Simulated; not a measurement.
### Question
Each is relaxed and computed with PBEsol in a plane-wave PAW code. Which alone has a direct gap?
A. K2S, anti-fluorite
B. Li2S, anti-fluorite
C. CaS, rock salt
D. Na2S, anti-fluorite

### Answer
D, Na2S, anti-fluorite. Na2S: gap 2.43 eV (direct); Li2S: gap 3.20 eV (indirect); K2S: gap 2.35 eV (indirect); CaS: gap 2.16 eV (indirect). All cells were relaxed under the symmetry of their starts (and spin orders); stability against distortions was not tested throughout.

Potentials: the later of the program's two PAW sets.
